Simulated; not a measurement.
LaSF in space group P4/nmm (No. 129; F on 2a, La on 2c, S on 2c) at seven volumes, the unnamed program at the PBE level (PAW), shape and atoms relaxed at each. One row is withheld.

```json
[
 {"V (Å³/atom)": "17.536", "P (GPa)": "10.52", "gap on the k-mesh (eV)": "1.24"},
 {"V (Å³/atom)": "18.114", "P (GPa)": "?", "gap on the k-mesh (eV)": "?"},
 {"V (Å³/atom)": "18.693", "P (GPa)": "2.96", "gap on the k-mesh (eV)": "1.42"},
 {"V (Å³/atom)": "19.271", "P (GPa)": "0.00", "gap on the k-mesh (eV)": "1.49"},
 {"V (Å³/atom)": "19.849", "P (GPa)": "-2.52", "gap on the k-mesh (eV)": "1.55"},
 {"V (Å³/atom)": "20.427", "P (GPa)": "-4.66", "gap on the k-mesh (eV)": "1.60"},
 {"V (Å³/atom)": "21.005", "P (GPa)": "-6.48", "gap on the k-mesh (eV)": "1.64"}
]
```

### Question
Fit the shown pressures and predict the withheld one.

### Answer
P = (3/2)B₀(x^(7/2) − x^(5/2))[1 + (3/4)(B′ − 4)(x − 1)] with x = (V₀/V)^(2/3). Least squares on the six rows gives V₀ = 19.271 Å³/atom, B₀ = 90.8 GPa, B′ = 4.36. At V = 18.114, x = 1.0421 and P = 6.44 GPa. The run itself gave 6.43 GPa.

### Question
Do the same for the gap.

### Answer
A parabola in y = ln(V/V₀) gives E_g = 1.49 + (2.2)y + (-5)y² eV; at y = -0.0619 that is 1.34 eV. The run gave 1.34 eV.

The workflow started from an entry of the Crystallography Open Database (COD). Its standing as an ambient phase is unchecked. The cell was relaxed with PBE under the symmetry of its start; its stability against distortions is not shown here. Spin–orbit coupling is left out wherever it is not named.

Potentials: the later of the program's two PAW sets.
